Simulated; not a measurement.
## Pd structure problem

```cif
data_Pd
_chemical_formula_sum 'Pd1'
_space_group_name_H-M_alt 'P 1'
_space_group_IT_number 1
_cell_length_a 2.61406
_cell_length_b 2.61406
_cell_length_c 2.61406
_cell_angle_alpha 90.000
_cell_angle_beta 90.000
_cell_angle_gamma 90.000
loop_
_space_group_symop_operation_xyz
  'x, y, z'
loop_
_atom_site_label
_atom_site_type_symbol
_atom_site_fract_x
_atom_site_fract_y
_atom_site_fract_z
_atom_site_occupancy
Pd1 Pd 0.00000 0.00000 0.00000 1
```

Find the space group, the conventional cell and the occupied Wyckoff positions.

Cubic, point group m-3m, Pearson symbol cP1, simple cubic structure; the primitive cell holds 1 atom. Sites, in one of the equivalent choices of origin:

Space group Pm-3m (No. 221); a = 2.614 Å, b = 2.614 Å, c = 2.614 Å, α = 90.00°, β = 90.00°, γ = 90.00°

```tsv
atom	site	symmetry	x	y	z
Pd	1a	m-3m	0.0000	0.0000	0.0000
```

Relaxed structure: PBE, not spin-polarised, no dispersion term. These elements were put into this structure type; it need not be a real phase. Worked out with spglib and pymatgen to 0.01 Å.
